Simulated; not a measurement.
**Screening candidate structures of Nb2Te5**

Level of theory: DFT PBE, scalar-relativistic, plane waves, PAW. The screen uses 420 eV, coarse Γ-centred meshes (up to 0.6 Å⁻¹ on the start cell), Gaussian smearing of 0.2 eV, tolerances of 0.08 eV/Å and 0.8 GPa and 16 steps at most, with the symmetry of each start kept. No spin polarisation. Energies are free energies per atom, good to about 0.1 eV/atom between metallic cells, end volumes are rough, and groups of ends are read at 0.1 Å.

The candidates are structure types from databases with the species swapped and random cells on Wyckoff sites, with guessed sizes.

```tsv
#	made from	sites	V start (Å³/atom)
1	random sites (P1)	Nb 1a, 1a; Te 1a, 1a, 1a, 1a, 1a	28.4
2	random sites (Cmmm)	Nb 2a, 2b; Te 8o, 2c	29.7
3	random sites (P6/mmm)	Nb 2e; Te 3f, 2e	36.2
4	random sites (P6/mmm)	Nb 1b, 1a; Te 3g, 2e	32.0
5	Rb2Te5 cell (C2/m)	Nb 4i; Te 2a, 8j	32.0
6	random sites (I4/mmm)	Nb 4d; Te 8i, 2b	34.7
7	Mn2Au5 cell (C2/m)	Nb 4i; Te 4i, 4i, 2a	27.4
8	random sites (P6/mmm)	Nb 2e; Te 2c, 2d, 1a	35.8
9	random sites (R-3m)	Nb 3b, 3a; Te 9e, 6c	31.7
10	B5W2 cell (R-3m)	Nb 6c; Te 6c, 6c, 3b	23.7
11	random sites (P321)	Nb 2d; Te 3f, 2d	35.6
12	Cu5Ge2 cell (R-3m)	Nb 6c; Te 6c, 6c, 3a	28.2
13	random sites (P6/mmm)	Nb 2d; Te 4h, 1a	31.2
14	Ta2O5 cell (C2)	Nb 4c; Te 4c, 4c, 2b	25.4
15	random sites (P4/mmm)	Nb 2f; Te 1c, 4i	30.5
16	random sites (R-3m)	Nb 6c; Te 9e, 3a, 3b	32.0
17	random sites (I4/m)	Nb 4e; Te 8h, 2a	30.5
18	random sites (R-3m)	Nb 6c; Te 9d, 6c	29.8
19	random sites (P3m1)	Nb 1b, 1a; Te 3d, 1a, 1c	35.1
20	Ga2Te5 cell (I4/m)	Nb 4d; Te 8h, 2a	32.0
21	random sites (R-3m)	Nb 3a, 3b; Te 9d, 6c	32.7
22	random sites (P-62m)	Nb 2e; Te 2c, 3g	35.7
23	Ta2O5 cell (Pmmm)	Nb 1d, 1a; Te 2q, 1h, 1b, 1e	33.1
24	random sites (Immm)	Nb 4j; Te 2b, 8m	27.9
25	random sites (F-43m)	Nb 4a, 4b; Te 16e, 4d	32.8
26	random sites (P-6m2)	Nb 1a, 1f; Te 2i, 1d, 2h	28.3
```

Problem. Rank the ends, and say which starts fall together.

Solution. The lowest end has space group C2/m (No. 12) and 26.2 Å³/atom; only candidate 5 reaches it. The lowest start before relaxing, candidate 20, ends 0.29 eV/atom higher, so unrelaxed energies would have misled. 2 other ends lie within 0.1 eV/atom of it, so the top isn't resolved yet.

```tsv
#	E start (eV/atom)	E end (eV/atom)	end group	V end (Å³/atom)	finished	same end as
5	1.56	0.00	C2/m	26.2	yes	-
7	0.71	0.06	C2/m	28.3	stopped early	-
1	2.81	0.09	P1	27.8	stopped early	-
14	0.75	0.20	C2	29.1	yes	-
20	0.37	0.29	I4/m	39.5	yes	-
11	1.38	0.34	P321	47.0	yes	-
17	6.04	0.35	I4/m	36.0	yes	-
12	0.53	0.37	R-3m	25.1	yes	-
23	0.40	0.37	Pmmm	35.2	yes	-
2	0.82	0.43	Cmmm	29.9	yes	-
10	3.03	0.45	R-3m	26.9	yes	-
6	0.57	0.45	I4/mmm	37.3	yes	-
24	2.58	0.51	Immm	28.4	yes	-
22	1.24	0.52	P-62m	26.3	stopped early	-
16	1.14	0.52	R-3m	35.4	yes	-
26	1.33	0.54	P-6m2	31.5	stopped early	-
21	1.85	0.74	R-3m	26.6	yes	-
15	1.20	0.76	P4/mmm	40.0	yes	-
8	2.03	0.78	P6/mmm	29.7	yes	-
18	1.54	0.80	R-3m	36.6	yes	-
19	1.87	0.94	P3m1	39.2	yes	-
13	1.05	0.98	P6/mmm	31.7	yes	-
9	1.91	1.00	R-3m	29.1	yes	-
4	3.70	1.08	P6/mmm	49.9	yes	-
3	6.78	1.55	P6/mmm	53.4	yes	-
25	1.84	1.63	F-43m	39.5	yes	-
```

Energies count from the lowest end; groups are read at 0.1 Å. Cells stopped early, at the step cap or the time limit, are upper bounds. Ends are matched loosely, so a merged end can be a slightly distorted copy, and ends listed apart can be strained forms of one structure.

Weakly bound directions are ill-defined at this level, which has no dispersion term (P321), and this can change margins and order among such cells. These runs have no spin–orbit coupling, which can matter for Te. The runs shown took about 110 CPU minutes on Arm Neoverse N1, a shared host. Some structure types and database cells were kept out of the candidates from the start, so a known form may be missing.
